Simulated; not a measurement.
MgO:
Space group Fm-3m (No. 225); a = b = c = 4.2150 Å, α = β = γ = 90.00°

| atom | site | symmetry | x | y | z |
|---|---|---|---|---|---|
| Mg | 4a | m-3m | 0.0000 | 0.0000 | 0.0000 |
| O | 4b | m-3m | 0.5000 | 0.5000 | 0.5000 |
(The calculation used a cell of 2 atoms; values per cell refer to that cell.)

Relaxed with PBEsol.

Decompose the optical modes at the zone centre into irreducible representations, and say which are infrared and Raman allowed.

Point group m-3m: Γ_opt = T1u. Infrared: T1u. Raman: none.

Assign frequencies (DFPT, PBEsol (plane waves, PAW); without the LO–TO term).

T1u 387 cm⁻¹.

The PBEsol relaxation kept the symmetry of its start; phonons on a q-mesh show no instability. The volume moved by -16 % from the start of the relaxation.

Potentials: the earlier of the program's two PAW sets. The files were generated under PBE; for other functionals the program regenerates the frozen cores, and for LDA and PBEsol the local potential too.
